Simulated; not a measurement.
SiO2:
```yaml
crystal:
  lattice:
    - [0.00000, 3.68910, 3.68910]
    - [3.68910, 0.00000, 3.68910]
    - [3.68910, 3.68910, 0.00000]
  atoms:
    - { symbol: Si, position: [0.75000, 0.75000, 0.75000] }
    - { symbol: Si, position: [0.50000, 0.50000, 0.50000] }
    - { symbol: O, position: [0.62500, 0.62500, 0.12500] }
    - { symbol: O, position: [0.62500, 0.12500, 0.62500] }
    - { symbol: O, position: [0.62500, 0.62500, 0.62500] }
    - { symbol: O, position: [0.12500, 0.62500, 0.62500] }
```

Relaxed with LDA. Special points in fractions of this cell's reciprocal vectors: Γ (0.000, 0.000, 0.000); X (0.500, 0.000, 0.500); U (0.625, 0.250, 0.625); K (0.375, 0.375, 0.750); L (0.500, 0.500, 0.500); W (0.500, 0.250, 0.750).

Task: List the band energies nearest the valence-band maximum at these points for DFT-LDA with PAW potentials.

Result: In eV from the valence-band maximum; about four levels below and three above (degenerate sets whole), none deeper than 8.9 eV; points with the same levels are listed once.

```tsv
k	below	above
Γ	-2.11 -2.11 -2.11 -0.01 -0.01 -0.01	5.33 8.58 8.58 8.58
X	-1.47 -1.47 -0.69 -0.69	8.17 8.17 10.48 10.48
U	-1.65 -1.26 -1.15 -0.51	8.38 8.43 8.98
L	-2.05 -2.05 -1.03 -1.03 0.00	7.62 7.92 8.37
W	-1.47 -1.47 -0.83 -0.83	8.53 8.53 9.38 9.38
```

Space group Fd-3m. This is a known high-temperature phase of the composition, computed here at zero pressure and temperature. The LDA relaxation kept the symmetry of its start. At this level the phase is dynamically unstable (imaginary phonons).

Potentials: the later of the program's two PAW sets.
